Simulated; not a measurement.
Fe2Si:
```xyz
6
Lattice="2.7942 0.0000 0.0000 0.0000 2.7942 0.0000 0.0000 0.0000 8.2334" Properties=species:S:1:pos:R:3 pbc="T T T"
Fe     0.0000     0.0000     6.8049
Fe     0.0000     0.0000     1.4285
Fe     0.0000     0.0000     4.1167
Fe     1.3971     1.3971     0.0000
Si     1.3971     1.3971     2.7557
Si     1.3971     1.3971     5.4777
```
The run started spin-polarised and ended ferrimagnetic, with a net moment of 5.6 μB per cell.

Relaxed with r²SCAN. Special points in fractions of this cell's reciprocal vectors: Γ (0.000, 0.000, 0.000); X (0.000, 0.500, 0.000); M (0.500, 0.500, 0.000); Z (0.000, 0.000, 0.500); R (0.000, 0.500, 0.500); A (0.500, 0.500, 0.500).

Q: List the band energies nearest the Fermi level at these points for DFT-r²SCAN with PAW potentials.

A: In eV from the Fermi level; about four levels below and three above (degenerate sets whole), none deeper than 8.9 eV; points with the same levels are listed once.

| k | below | above |
|---|---|---|
| Γ ↑ | -0.75 -0.56 -0.56 -0.36 | 0.38 1.52 4.48 4.48 |
| X ↑ | -0.87 -0.84 -0.77 -0.47 | 0.13 1.36 4.45 |
| M ↑ | -1.34 -1.34 -1.02 -1.01 -0.33 | 0.74 1.32 1.57 1.57 |
| Z ↑ | -0.83 -0.83 -0.74 -0.37 | 0.62 3.08 4.36 |
| R ↑ | -1.21 -0.81 -0.66 -0.30 | 0.18 1.27 3.98 |
| A ↑ | -1.01 -0.53 -0.53 -0.10 | 0.22 0.22 0.65 |
| Γ ↓ | -0.41 -0.41 -0.31 -0.31 | 0.02 0.67 1.08 |
| X ↓ | -1.21 -0.95 -0.65 -0.48 | 0.48 0.63 0.89 |
| M ↓ | -1.55 -1.55 -0.68 -0.68 -0.20 | 0.02 1.46 1.70 1.70 |
| Z ↓ | -1.29 -0.56 -0.56 -0.53 | 0.01 0.06 0.06 |
| R ↓ | -0.88 -0.86 -0.72 -0.59 | 0.38 0.41 0.94 |
| A ↓ | -1.70 -1.70 -0.20 -0.20 | 0.02 0.33 0.98 0.98 |

Space group P4/mmm. The workflow started from a Materials Project entry (that database holds measured and hypothetical structures alike); the Crystallography Open Database copy checked does not list it. Its standing as an ambient phase is unchecked. The cell was relaxed with r²SCAN under the symmetry of its start, as lowered by the spin order; its stability against distortions is not shown here. Spin order of the final state: ferrimagnetic, chosen from 3 collinear starts compared on coarse meshes (ties went to the first, and starts can fall back to one state), not a proven ground state: an antiferromagnetic order doubled along c came out practically level with it. Other orbital occupations within this spin state were not tried. For itinerant 3d metals, meta-GGAs of the SCAN family and hybrids are commonly reported to give too large moments. Point labels follow the tetragonal cell of the run.

Potentials: the later of the program's two PAW sets.
